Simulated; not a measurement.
AlNi (CsCl type, Pm-3m) at seven volumes, PBEsol (plane waves, PAW), scaled uniformly. One row is withheld.

```
V (Å³/atom)  P (GPa)
-----------  -------
10.668         19.96
11.020         12.20
11.372          5.60
11.723         -0.02
12.075             ?
12.427         -8.90
12.778        -12.38
```

Problem. Fit the shown pressures and predict the withheld one.

Solution. P = (3/2)B₀(x^(7/2) − x^(5/2))[1 + (3/4)(B′ − 4)(x − 1)] with x = (V₀/V)^(2/3). Least squares on the six rows gives V₀ = 11.722 Å³/atom, B₀ = 173 GPa, B′ = 4.31. At V = 12.075, x = 0.9804 and P = -4.82 GPa. The run itself gave -4.82 GPa.

Symmetry was held in the PBEsol relaxation; of distortions, only those at the zone centre were tested. The workflow began spin-polarised and lost its moments.

Potentials: the earlier of the program's two PAW sets. The files were generated under PBE; for other functionals the program regenerates the frozen cores, and for LDA and PBEsol the local potential too.
